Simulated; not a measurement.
LaH3O3 in space group P6_3/m (No. 176; La on 2d, H on 6h, O on 6h) under volume change, plane-wave PAW LDA, shape and atoms relaxed at each volume.

| V (Å³/atom) | E − E(relaxed) (meV/atom) | P (GPa) | gap on the k-mesh (eV) |
|---|---|---|---|
| 8.614 | 19.8 | 8.07 | 4.02 |
| 8.898 | (withheld) | (withheld) | (withheld) |
| 9.182 | 1.9 | 2.30 | 3.81 |
| 9.466 | 0.0 | -0.01 | 3.71 |
| 9.750 | 1.8 | -1.96 | 3.61 |
| 10.034 | 6.8 | -3.64 | 3.53 |
| 10.318 | (withheld) | (withheld) | (withheld) |

Question: Fill in the missing entries.

Answer: 
- 10.318, E − E(relaxed) (meV/atom): 14.5
- 10.318, P (GPa): -5.04
- 10.318, gap on the k-mesh (eV): 3.45
- 8.898, E − E(relaxed) (meV/atom): 8.3
- 8.898, P (GPa): 4.97
- 8.898, gap on the k-mesh (eV): 3.91

Question: What does a third-order Birch–Murnaghan fit give for V₀, B₀ and B′?

Answer: V₀ = 9.47 Å³/atom, B₀ = 70.3 GPa, B′ = 4.2.

Question: How does the gap respond to pressure near equilibrium?

Answer: dE_g/d ln V ≈ -3.2 eV, so dE_g/dP = −(dE_g/d ln V)/B₀ ≈ 45 meV/GPa (for the gap sampled on this mesh).

The first step of the workflow began from a Materials Project structure, measured or hypothetical; the Crystallography Open Database copy checked does not list it. Whether it is the stable phase at ambient conditions was not checked. Symmetry was held in the LDA relaxation. At this level the phase is dynamically unstable (imaginary phonons). Scalar-relativistic: spin–orbit coupling is off unless named, which matters more the heavier the elements.

Potentials: the later of the program's two PAW sets.
